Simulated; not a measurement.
A starting guess for ZrO2:

```
CELL_PARAMETERS angstrom
      5.26000     0.00000     0.00000
      0.00000     5.06800     0.00000
      0.00000     0.00000     5.07700
ATOMIC_POSITIONS crystal
  Zr 0.97000 0.73300 0.75000
  Zr 0.03000 0.26700 0.25000
  Zr 0.47000 0.26700 0.75000
  Zr 0.53000 0.73300 0.25000
  O  0.63900 0.93200 0.89400
  O  0.36100 0.06800 0.39400
  O  0.13900 0.06800 0.89400
  O  0.86100 0.93200 0.39400
  O  0.77100 0.46300 0.00000
  O  0.22900 0.53700 0.50000
  O  0.27100 0.53700 0.00000
  O  0.72900 0.46300 0.50000
```

Question: What pressure and largest force component does LDA (plane waves, PAW) find here?

Answer: -6.4 GPa and 0.15 eV/Å.

Question: Cell and atoms are relaxed under the start's symmetry. What changes?

Answer: The volume shrinks by 2.8 % and the energy changes by -8 meV/atom; space group Pca2_1. Structure at the end of this first relaxation, on a coarse k-mesh:
```
CELL_PARAMETERS angstrom
      5.21337     0.00000     0.00000
      0.00000     5.01489     0.00000
      0.00000     0.00000     5.02975
ATOMIC_POSITIONS crystal
  Zr 0.96848 0.73223 0.75347
  Zr 0.03152 0.26777 0.25347
  Zr 0.46848 0.26777 0.75347
  Zr 0.53152 0.73223 0.25347
  O  0.63191 0.92816 0.89010
  O  0.36809 0.07184 0.39010
  O  0.13191 0.07184 0.89010
  O  0.86809 0.92816 0.39010
  O  0.76570 0.46046 0.00042
  O  0.23430 0.53954 0.50042
  O  0.26570 0.53954 0.00042
  O  0.73430 0.46046 0.50042
```

The LDA relaxation kept the symmetry of its start. No spin polarisation was allowed.

Potentials: the later of the program's two PAW sets.
